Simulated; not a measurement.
Input, command and steps of a relaxation.

```yaml
crystal:
  lattice:
    - [0.0, 2.9484400486, 2.9484400486]
    - [2.9484400486, 0.0, 2.9484400486]
    - [2.9484400486, 2.9484400486, 0.0]
  atoms:
    - { symbol: Zn, position: [0.25, 0.25, 0.25] }
    - { symbol: Zn, position: [0.75, 0.75, 0.75] }
    - { symbol: In, position: [0.0, 0.0, 0.0] }
basis:
  ecutwfc: 420
kpoints:
  mp_grid: { grid: [6, 6, 6] }
hamiltonian:
  xc: pbe
scf:
  occupations: { method: gaussian, width: 0.1 }
  lower_state_search: "off"
output:
  forces: true
  stress: true
  eigenvalues: true
relax:
  adjacent_minimum: "off"
  f_tol: 0.04
  max_steps: 70
  cell: { stress_tol: 0.4 }
```

```bash
dft run input.yaml --threads 1 --pin off --max-ram 2560MiB --backend cpu --events-out ev --progress --plain --runs-dir out
```

Theory: DFT PBE, scalar-relativistic, plane waves, PAW.

Of 7 frames 6 are shown, positions in Å and forces in eV/Å; the SCF threshold varies from step to step. Steps run on the plane waves of an earlier cell, with a Pulay correction in the pressure. The basis is chosen afresh for the last frame, the zero of the energies, and at times for earlier ones too; energy and pressure step there, also at an unchanged geometry. Here that happened at step 5 (-3 meV/atom, 0.1 GPa); the frames before carry an error of that size.

```xyz
3
Lattice="0.0000 2.9484 2.9484 2.9484 0.0000 2.9484 2.9484 2.9484 0.0000" Properties=species:S:1:pos:R:3:forces:R:3 pbc="T T T" step=1 free_energy_over_end_meV_per_atom=259.84 pressure_GPa=21.03
Zn    1.4742    1.4742    1.4742    0.0000    0.0000    0.0000
Zn    4.4227    4.4227    4.4227    0.0000    0.0000    0.0000
In    0.0000    0.0000    0.0000    0.0000    0.0000    0.0000
3
Lattice="0.0000 3.0922 3.0922 3.0922 0.0000 3.0922 3.0922 3.0922 0.0000" Properties=species:S:1:pos:R:3:forces:R:3 pbc="T T T" step=2 free_energy_over_end_meV_per_atom=45.23 pressure_GPa=6.76
Zn    1.5461    1.5461    1.5461    0.0000    0.0000    0.0000
Zn    4.6383    4.6383    4.6383    0.0000    0.0000    0.0000
In    0.0000    0.0000    0.0000    0.0000    0.0000    0.0000
3
Lattice="0.0000 3.1707 3.1707 3.1707 0.0000 3.1707 3.1707 3.1707 0.0000" Properties=species:S:1:pos:R:3:forces:R:3 pbc="T T T" step=3 free_energy_over_end_meV_per_atom=6.77 pressure_GPa=1.76
Zn    1.5853    1.5853    1.5853    0.0000    0.0000    0.0000
Zn    4.7560    4.7560    4.7560    0.0000    0.0000    0.0000
In    0.0000    0.0000    0.0000    0.0000    0.0000    0.0000
3
Lattice="0.0000 3.2004 3.2004 3.2004 0.0000 3.2004 3.2004 3.2004 0.0000" Properties=species:S:1:pos:R:3:forces:R:3 pbc="T T T" step=4 free_energy_over_end_meV_per_atom=3.38 pressure_GPa=0.26
Zn    1.6002    1.6002    1.6002    0.0000    0.0000    0.0000
Zn    4.8006    4.8006    4.8006    0.0000    0.0000    0.0000
In    0.0000    0.0000    0.0000    0.0000    0.0000    0.0000
3
Lattice="0.0000 3.2004 3.2004 3.2004 0.0000 3.2004 3.2004 3.2004 0.0000" Properties=species:S:1:pos:R:3:forces:R:3 pbc="T T T" step=5 free_energy_over_end_meV_per_atom=0.24 pressure_GPa=0.41
Zn    1.6002    1.6002    1.6002    0.0000    0.0000    0.0000
Zn    4.8006    4.8006    4.8006    0.0000    0.0000    0.0000
In    0.0000    0.0000    0.0000    0.0000    0.0000    0.0000
3
Lattice="0.0000 3.2089 3.2089 3.2089 0.0000 3.2089 3.2089 3.2089 0.0000" Properties=species:S:1:pos:R:3:forces:R:3 pbc="T T T" step=7 free_energy_over_end_meV_per_atom=0.00 pressure_GPa=0.04
Zn    1.6045    1.6045    1.6045    0.0000    0.0000    0.0000
Zn    4.8134    4.8134    4.8134    0.0000    0.0000    0.0000
In    0.0000    0.0000    0.0000    0.0000    0.0000    0.0000
```

The start puts this composition into another compound's structure type, which needn't suit it. At the end the space group is Fm-3m (tolerance 0.05 Å).

It took 8.8 s on 1 thread of Intel(R) Xeon(R) Platinum 8488C (Sapphire Rapids), on a shared host, peak memory 0.39 GiB.

The k mesh is coarse.